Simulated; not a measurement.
Formation energies at 0 K from PBE in a plane-wave PAW code, against the elements in the same set-up, with no fitted corrections:

```tsv
phase	ΔH_f (eV/atom)
Li2In, Cmcm (Li on 4c, Li on 4c, In on 4c)	-0.298
LiIn, Fd-3m (Li on 8a, In on 8b)	-0.269
Li3In2, R-3m (Li on 6c, Li on 3a, In on 6c)	-0.307
```

Task: Is Li3In2, R-3m (Li on 6c, Li on 3a, In on 6c) stable against these phases and the elements?

Result: The lowest competing mixture is 0.60 Li2In + 0.40 LiIn (fractions of atoms) at -0.286 eV/atom, so it lies 21 meV/atom below it and is stable within this set. The full set behind this holds at least three quarters of the ordered compounds of these elements in the selection from the Crystallography Open Database that was checked; others could change the result.

Standing as an ambient phase not checked: Li3In2, R-3m (Li on 6c, Li on 3a, In on 6c); Li2In, Cmcm (Li on 4c, Li on 4c, In on 4c); LiIn, Fd-3m (Li on 8a, In on 8b). Perhaps ordered models of mixed-site phases: Li2In, Cmcm (Li on 4c, Li on 4c, In on 4c). All cells were relaxed under the symmetry of their starts (and spin orders); stability against distortions was not tested throughout. Scalar-relativistic: spin–orbit coupling is off unless named, which matters more the heavier the elements.

Potentials: the later of the program's two PAW sets.

Formation energies count from the lowest solids of the elements computed at the same level, not from gases.
